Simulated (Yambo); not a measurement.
Yambo run on HgO (space group Pnma, No. 62). The wavefunctions are PBEsol (Quantum ESPRESSO, PseudoDojo norm-conserving, 84 Ry, scalar-relativistic) ones on a 2×2×4 mesh (52 occupied bands); a = 6.6711 Å, b = 5.6105 Å, c = 3.6234 Å, α = 90.00°, β = 90.00°, γ = 90.00°.

Yambo input:

```
rim_cut
gw0
dyson
el_el_corr
HF_and_locXC
ppa
em1d
RandQpts= 1000000
RandGvec= 1 Ry
EXXRLvcs= 84 Ry
VXCRLvcs= 336 Ry
Chimod= "HARTREE"
% BndsRnXp
 17 | 221 |
%
NGsBlkXp= 7 Ry
% LongDrXp
 1.0 | 1.0 | 1.0 |
%
PPAPntXp= 27.2114 eV
% GbndRnge
 1 | 102 |
%
GTermKind= "none"
DysSolver= "n"
ExtendOut
% QPkrange
 1 | 1 | 53 | 53 |
 4 | 4 | 52 | 53 |
 5 | 5 | 52 | 52 |
%
```

k points by index: 1 = Γ, 4 = (0, -0.5, 0), 5 = (0, -0.5, 0.25).

The o-*.qp file then holds:

```
#    K-point    Band    Eo [eV]    E [eV]    E-Eo [eV]    Vxc [eV]    Vnlxc [eV]    Sc|Eo [eV]    Sc|E [eV]    dSc/dw|Eo [eV]    Re(Z)    Im(Z)
#
    1    53    1.222305    2.640833    1.418528    -20.84247    -18.87799    -0.197978    -0.545947    -6.674873    0.803020    -0.001177
    4    52    -0.065499    0.221556    0.287055    -20.92127    -26.19655    5.643814    5.562327    -7.728201    0.778810    -0.001415
    4    53    1.740749    3.182871    1.442122    -18.74515    -15.73262    -1.227308    -1.570408    -6.473700    0.807815    -0.001181
    5    52    0.000000    0.319836    0.319836    -21.03934    -26.16519    5.535963    5.445683    -7.684055    0.779795    -0.001399
```
(The two width columns are left out.) Convergence of these settings isn't established.

Spin-orbit coupling is not included.

Geometry relaxed with PBE+D3(BJ).
